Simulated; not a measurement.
TiPbO$_{3}$:
```yaml
crystal:
  lattice:
    - [3.91928, 0.00000, 0.00000]
    - [0.00000, 3.91928, 0.00000]
    - [0.00000, 0.00000, 3.91928]
  atoms:
    - { symbol: Pb, position: [0.00000, 0.00000, 0.00000] }
    - { symbol: Ti, position: [0.50000, 0.50000, 0.50000] }
    - { symbol: O, position: [0.00000, 0.50000, 0.50000] }
    - { symbol: O, position: [0.50000, 0.50000, 0.00000] }
    - { symbol: O, position: [0.50000, 0.00000, 0.50000] }
```

Relaxed with PBEsol. Special points in fractions of this cell's reciprocal vectors: Γ (0.000, 0.000, 0.000); X (0.000, 0.500, 0.000); M (0.500, 0.500, 0.000); R (0.500, 0.500, 0.500).

### Question
List the band energies nearest the valence-band maximum at these points for plane-wave PAW PBEsol with spin–orbit coupling.

### Answer
In eV from the valence-band maximum; about four levels below and three above (degenerate sets whole), none deeper than 8.9 eV; points with the same levels are listed once.

```csv
k,below,above
Γ,-1.06 -1.06 -1.06 -1.06,1.53 1.53 1.53 1.53
X,-1.07 -1.07 0.00 0.00,1.55 1.55 2.28 2.28
M,-1.54 -1.54 -0.45 -0.45,3.31 3.31 3.33 3.33
R,-0.49 -0.49 -0.49 -0.49,3.40 3.40 3.69 3.69 3.69 3.69
```

Space group Pm-3m (cubic perovskite). This is a known high-temperature phase of the composition, computed here at zero pressure and temperature. The PBEsol relaxation kept the symmetry of its start; whether a distortion lowers the energy is not shown. The run is not spin-polarised.

Potentials: the later of the program's two PAW sets.
